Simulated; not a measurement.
SnO2:
```cif
data_O4Sn2
_chemical_formula_sum 'Sn2 O4'
_space_group_name_H-M_alt 'P42/mnm'
_space_group_IT_number 136
_space_group_name_Hall '-P 4n 2n'
_cell_length_a 4.82747
_cell_length_b 4.82747
_cell_length_c 3.23816
_cell_angle_alpha 90.000
_cell_angle_beta 90.000
_cell_angle_gamma 90.000
loop_
_atom_site_label
_atom_site_type_symbol
_atom_site_symmetry_multiplicity
_atom_site_Wyckoff_symbol
_atom_site_fract_x
_atom_site_fract_y
_atom_site_fract_z
_atom_site_occupancy
Sn1 Sn 2 a 0.00000 0.00000 0.00000 1
O1 O 4 f 0.30657 0.30657 0.00000 1
```

This is the PBE-relaxed structure.

### Question
All from DFT-PBE with PAW potentials, unless another level is named. Predict the band gap.

### Answer
0.68 eV (direct).

### Question
Next, the formation energy from the elements (no fitted shifts)?

### Answer
-1.60 eV/atom.

### Question
Predict the valence-band maximum.

### Answer
at Γ.

Space group P4_2/mnm (rutile). The PBE relaxation kept the symmetry of its start. The references are the lowest solids computed at this level, not always the standard phases (solids in place of the gases). Scalar-relativistic: spin–orbit coupling is off unless named, which matters more the heavier the elements.

Potentials: the later of the program's two PAW sets.
